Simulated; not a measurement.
**TiP, first-principles data**

TiP:
```cif
data_PTi
_chemical_formula_sum 'Ti1 P1'
_space_group_name_H-M_alt 'Pm-3m'
_space_group_IT_number 221
_space_group_name_Hall '-P 4 2 3'
_cell_length_a 3.03854
_cell_length_b 3.03854
_cell_length_c 3.03854
_cell_angle_alpha 90.000
_cell_angle_beta 90.000
_cell_angle_gamma 90.000
loop_
_atom_site_label
_atom_site_type_symbol
_atom_site_symmetry_multiplicity
_atom_site_Wyckoff_symbol
_atom_site_fract_x
_atom_site_fract_y
_atom_site_fract_z
_atom_site_occupancy
Ti1 Ti 1 a 0.00000 0.00000 0.00000 1
P1 P 1 b 0.50000 0.50000 0.50000 1
```

Space group Pm-3m (No. 221), CsCl type; conventional cell a = 3.039 Å, b = 3.039 Å, c = 3.039 Å, α = 90.00°, β = 90.00°, γ = 90.00°.

Method: DFT-PBEsol with PAW potentials. Structure relaxed to zero pressure with the same functional. Other levels are named where they apply.

### Cell and energy

```
Quantity                                                       Value
-----------------------------------------------------  -------------
Volume per atom                                             14.03 Å³
Density                                                   4.67 g/cm³
Formation energy from the elements (no fitted shifts)  -0.83 eV/atom
```

### Electronic structure

```
Item                                                                       Result
------------------------------------  -------------------------------------------
Electronic character                                            metallic (no gap)
Density of states at the Fermi level  1.2 states/eV per atom (mean over ±0.08 eV)
```

### Mechanics

```
Item                                                                   Result
-------------------------------------  --------------------------------------
Bulk modulus (Birch–Murnaghan fit)                                    152 GPa
Pressure derivative B′                                                    4.0
Elastic constants (relaxed ions, GPa)       C11 = 172, C12 = 143, C44 = -18.9
Mechanical stability                   unstable (C has a negative eigenvalue)
```

### Phonons

```
Item                                           Result
-----------------------------  ----------------------
Highest zone-centre frequency               220 cm^-1
Zone-centre stability          no imaginary mode at Γ
```

A made-up cell: these elements were put on the sites of a structure type; neither database checked (COD, Materials Project) lists it. COD files the formula under space group No. 194. Whether it is the stable phase at ambient conditions was not checked. The cell was relaxed with PBEsol under the symmetry of its start. The run is not spin-polarised. As this level gives no gap, shear constants depend on the k-mesh and smearing (Fermi–Dirac, 0.1 eV here). As this level gives no gap, phonon frequencies hold no LO–TO term and depend on the k-mesh and smearing (Fermi–Dirac, 0.1 eV here). The references are the lowest solids computed at this level, not always the standard phases.

Potentials: the earlier of the program's two PAW sets. The files were generated under PBE; for other functionals the program regenerates the frozen cores, and for LDA and PBEsol the local potential too.
